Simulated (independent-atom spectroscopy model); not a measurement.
Simulated: refractive index n = 1 − δ + i β from Henke atomic scattering factors, independent atoms; the tables cover 30 eV to 30 keV.

The intended calculation: ThAl₂Ni₃, density 8.314 g/cm³, photon energy 2984.3 eV.

Question: This was typed. What does the program do?

```yaml
formula: Th3Al2Ni
density: 8.314   # g/cm3
photon_energy: 2984.3   # eV
```

Answer: It runs and returns δ = 1.162e-04, β = 2.093e-05. The atom counts were typed in reverse order, Th₃Al₂Ni for ThAl₂Ni₃. The sound input gives δ = 1.452e-04 and β = 2.043e-05.
